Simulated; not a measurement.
SnSe:
```xyz
4
Lattice="1.9372 -5.7910 0.0000 1.9372 5.7910 0.0000 0.0000 0.0000 6.0493" Properties=species:S:1:pos:R:3 pbc="T T T"
Sn     1.9372     3.9873     1.5123
Sn     1.9372    -3.9873     4.5370
Se     1.9372    -3.6928     1.5123
Se     1.9372     3.6928     4.5370
```

Relaxed with r²SCAN+D4.

Q: Map the electron localisation function on the plane through (0.156, 0.844, 0.250) spanned by u = [1, 1, 0] and v = [1, -1, 0] in lattice vectors, from DFT-r²SCAN+D4 with PAW potentials.

A: x is the fraction of u, y of v (the angle between them is 90°; rows are the nearest grid lines); atoms in the plane: Sn at (0.00, 0.00), Sn at (0.50, 0.50), Se at (0.00, 0.66), Se at (0.50, 0.16).
```
|   .----:..:----.   |
|.:-=++*=:  :=*++=-:.|
|++++*##+.  .+##*++++|
|%%%%#*=:    :=*#%%%%|
|                    |
|%%%#*+-.    .-+*#%%%|
|@@@@%#+:    :+#%@@@@|
|*#%@@@%+:  :+%@@@%#*|
|.:+%@@%*-..-*%@@%+:.|
|%%@@@%*-::::-*%@@@%%|
|%%%%#+-:----:-+#%%%%|
|====---.    .---====|
| .-===-.    .-===-. |
|  -*##*++++++*##*-  |
|  :*%%%##**##%%%*:  |
|    ..::----::..    |
|     .::----::.     |
|  .=#%@@@@@@@@%#=.  |
|  :*%@@@@@@@@@@%*:  |
| .=#%@@#=..=#@@%#=. |
|::=#%@@%*++*%@@%#=::|
|--:-=*%%%%%%%%*=-:--|
|..:---+**##**+---:..|
|   .----:..:----.   |
```
Scale: ten equal steps from 0.002 (start of ' ') to 0.836 (end of '@'), in the order ' .:-=+*#%@'; x runs from 0.000 to 1.00, y from 0.000 (bottom) to 1.00 (top).

The density is the valence pseudo-density with augmentation charge, so density and ELF within about 1 Å of a nucleus are not all-electron values.

Space group Cmcm. This is a known high-temperature phase of the composition, computed here at zero pressure and temperature. The cell was relaxed with r²SCAN+D4 under the symmetry of its start. At this level the phase is dynamically unstable (imaginary phonons). Spin–orbit coupling is left out wherever it is not named.

Potentials: the later of the program's two PAW sets.
